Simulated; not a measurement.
A scan (energy against volume; even scaling of the relaxed cell, symmetry kept) gave these values. Level of theory: PBEsol (plane waves to 420 eV, PAW, scalar-relativistic).

- Bulk modulus at fixed cell shape B₀ (third-order Birch-Murnaghan fit): 78.5 GPa
- Pressure derivative B₀′ (fit): 4.7
- Equilibrium volume of the fit: 18.28 Å³/atom

**Question.** Of these crystals, all scanned alike, which one is it?
A) CoPdO₂ (delafossite type, space group R-3m)
B) K₂NiO₂ (space group I4/mmm)
C) LaMnO₃ (space group R-3c)
D) GaAs (space group I-4m2)

**Answer.** D, GaAs (space group I-4m2). The others have, for the bulk modulus at fixed cell shape: CoPdO2 238 GPa, K2NiO2 32.8 GPa, LaMnO3 139 GPa

All were relaxed with their symmetry unable to fall. CoPdO2 is run without spin polarisation and with no Hubbard U. CoPdO2 was placed on the delafossite prototype; it is the known metallic delafossite usually written PdCoO2. K2NiO2 is run spin-polarised and with no Hubbard U. LaMnO3 is run spin-polarised and with no Hubbard U. Relaxed K2NiO2 ends ferromagnetic. Relaxed LaMnO3 ends ferromagnetic. The relaxation of GaAs began in Imm2 and ended in this group. This is one of several known forms of LaMnO3; the measured ambient cells at hand have space group No. 62. This structure of GaAs comes from the Materials Project and wasn't matched to a measured cell, so whether it has been observed is unchecked; the measured ambient cells at hand have space group No. 216. The magnetic order is the one the run started from; other orders were not tried. (This holds for the magnetic or f-shell members.) With the shape held, the modulus is that of even scaling; a crystal free to change shape is softer.

(Under strain, the slope of the energy per volume gives the stress and its curvature an elastic modulus.)
